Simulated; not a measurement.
### Question
Monolayer Ti2NOSe (Janus MXene-type, P3m1 in the vacuum cell, 5 atoms) is relaxed with the unnamed program at the r²SCAN+D4 level (PAW). What in-plane lattice and thickness result?

### Answer
a = 3.092 Å; 5.03 Å between the outermost nuclei.

Electronic character: metallic. Work function: 5.03 eV on the Se side, 5.54 eV on the O side. Step of the vacuum level across the layer: 0.50 eV. Gap with spin–orbit coupling: none.

The layer was typed in or built on a layer type; whether it exists free-standing was not checked. Symmetry was held in the r²SCAN+D4 relaxation; whether a distortion lowers the energy is not shown. The workflow began spin-polarised and lost its moments. The compound may be a true metal, but semilocal functionals without U, or a wrong spin order, can also close a gap. Spin–orbit coupling is left out wherever it is not named.

Potentials: the later of the program's two PAW sets.
